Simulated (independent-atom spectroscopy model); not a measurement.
# LaPt: photoelectron survey

Material: LaPt, density 10.967 g/cm³ (from a DFT-relaxed cell). Simulated without chemical shifts from Dirac-Slater cross sections, dipole angular factors and TPP-2M paths; analyser transmission is flat. The TPP-2M gap parameter is set to 0, which shortens the paths if the solid is an insulator. At this photon energy non-dipole terms are ignored and TPP-2M is extrapolated. Listed are full shells bound by more than 14 eV, with kinetic energy above 150 eV and area above 1 % of the strongest (a doublet is listed only if both partners pass the cuts on binding and kinetic energy, and then whole if its stronger partner passes 1 %); Auger lines and the 2s levels of N, O and F are left out, and shallow levels are bands in real solids.

Conditions: photon energy 2984.3 eV, 54.7° between source and analyser.

```tsv
binding energy (eV)	assignment	relative intensity
16.8	La 5p3/2	1.7
19.3	La 5p1/2	0.93
51.7	Pt 5p3/2	4.6
65.3	Pt 5p1/2	2.3
71.2	Pt 4f7/2	12.2
74.5	Pt 4f5/2	9.7
101.7	Pt 5s	2.2
102.5	La 4d5/2	8.6
105.3	La 4d3/2	6.1
196.0	La 4p3/2	10.7
205.8	La 4p1/2	5.6
274.7	La 4s	4.9
314.6	Pt 4d5/2	36.1
331.6	Pt 4d3/2	25.9
519.4	Pt 4p3/2	24.2
609.1	Pt 4p1/2	10.9
725.4	Pt 4s	8.4
836.0	La 3d5/2	42.4
853.0	La 3d3/2	29.8
1128.0	La 3p3/2	36.9
1209.0	La 3p1/2	18.3
1362.0	La 3s	12.9
2122.0	Pt 3d5/2	100.0
2202.0	Pt 3d3/2	66.4
```
